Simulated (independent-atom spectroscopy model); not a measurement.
Simulated: specular X-ray reflectivity by Parratt recursion with Névot-Croce roughness and Henke factors; no beam divergence or background; θ is the grazing angle of incidence, not 2θ. Photon energy 17479.3 eV (λ = 0.7093 Å).

Problem. A film of NbN lies on GaAs (density 5.32 g/cm³, roughness 0.43 nm). What thickness, density and surface roughness give this curve?

| θ (°) | log₁₀ R |
| --- | --- |
| 0.07 | -0.01 |
| 0.09 | -0.01 |
| 0.11 | -0.01 |
| 0.13 | -0.02 |
| 0.15 | -0.04 |
| 0.17 | -0.21 |
| 0.19 | -1.15 |
| 0.21 | -1.26 |
| 0.23 | -1.31 |
| 0.25 | -1.79 |
| 0.27 | -2.25 |
| 0.29 | -2.07 |
| 0.31 | -2.08 |
| 0.33 | -2.38 |
| 0.35 | -2.88 |
| 0.37 | -2.85 |
| 0.39 | -2.69 |
| 0.41 | -2.78 |
| 0.43 | -3.14 |
| 0.45 | -3.58 |
| 0.47 | -3.41 |
| 0.49 | -3.25 |
| 0.51 | -3.36 |
| 0.53 | -3.74 |
| 0.55 | -4.21 |
| 0.57 | -3.96 |
| 0.59 | -3.77 |
| 0.61 | -3.87 |
| 0.63 | -4.26 |
| 0.65 | -4.84 |
| 0.67 | -4.53 |
| 0.69 | -4.28 |
| 0.71 | -4.34 |
| 0.73 | -4.73 |
| 0.75 | -5.49 |
| 0.77 | -5.13 |
| 0.79 | -4.79 |
| 0.81 | -4.80 |
| 0.83 | -5.15 |
| 0.85 | -6.08 |
| 0.87 | -5.79 |
| 0.89 | -5.30 |
| 0.91 | -5.26 |
| 0.93 | -5.55 |
| 0.95 | -6.47 |
| 0.97 | -6.56 |
| 0.99 | -5.83 |
| 1.01 | -5.71 |
| 1.03 | -5.94 |
| 1.05 | -6.68 |
| 1.07 | -7.37 |
| 1.09 | -6.36 |
| 1.11 | -6.18 |
| 1.13 | -6.33 |
| 1.15 | -6.87 |
| 1.17 | -7.67 |
| 1.19 | -6.89 |
| 1.21 | -6.64 |
| 1.23 | -6.72 |
| 1.25 | -7.11 |

Solution. The curve was made with thickness 19.3 nm, density 7.25 g/cm³ and roughness 0.69 nm. In a fit the fringe spacing fixes the thickness, the fringe contrast, and the critical angle where the film's is the higher one, the density, and the decay at high angle the roughness. Three successive clear minima on this grid, from 0.97° to 1.17°, give λ/(2Δsin θ) ≈ 20 nm without a refraction correction.
